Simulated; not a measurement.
The relaxed structure here is a generated cell of InP: the first start was made by placing the elements on the sites of a structure type, and the end was not matched to a known phase here, so it may be hypothetical. Known forms of InP include space group No. 216.

The end point of a relaxation of InP. Space group P6₃/mmc (No. 194), NiAs type. Calculation: PBEsol (plane waves to 420 eV, PAW, scalar-relativistic).

Space group P6₃/mmc (No. 194); a = b = 3.815 Å, c = 6.559 Å, α = β = 90.00°, γ = 120.00°

| atom | site | symmetry | x | y | z |
|---|---|---|---|---|---|
| In | 2a | -3m. | 0.0000 | 0.0000 | 0.0000 |
| P | 2d | -6m2 | 0.6667 | 0.3333 | 0.2500 |

For InP, the volume per atom is 20.66 Å³, the band gap is zero (metallic) and the density of states at the Fermi level is about 0.38 states/eV/atom (0.05 eV Fermi–Dirac broadening, 14×14×7 k-mesh). The shortest distances is In–P 2.75 Å; In–In 3.28 Å and the k-mesh is 14×14×7.

No spin polarisation in the result.

The run could not lose the symmetry of its start: the end is stationary, and may be a saddle point rather than a minimum.
